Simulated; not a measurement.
With plane-wave PAW PBEsol, ScPd in the CsCl type structure (Pm-3m) relaxes to a = 3.267 Å. Against the elements it lies at -0.89 eV/atom, with no fitted shifts.

Electronic character: metallic (no gap). Gap from PBEsol with spin–orbit coupling: none (metallic).

An equation-of-state fit gives a bulk modulus of 1220 kbar. The relaxed-ion elastic constants in GPa are C11 = 164, C12 = 103, C44 = 48.4. The elastic constants imply a Debye temperature near 306 K. The highest mode at Γ lies at 168 cm^-1.

The first step of the workflow began from a Materials Project structure, measured or hypothetical; the Crystallography Open Database files this formula in space group No. 221, but the cells were not matched. Its standing as an ambient phase is unchecked. The PBEsol relaxation kept the symmetry of its start; of distortions, only those at the zone centre were tested. The run is not spin-polarised. As this level gives no gap, shear constants depend on the k-mesh and smearing (Fermi–Dirac, 0.1 eV here). As this level gives no gap, phonon frequencies hold no LO–TO term and depend on the k-mesh and smearing (Fermi–Dirac, 0.1 eV here). The references are the lowest solids computed at this level, not always the standard phases. Spin–orbit coupling is left out wherever it is not named.

Potentials: the later of the program's two PAW sets.
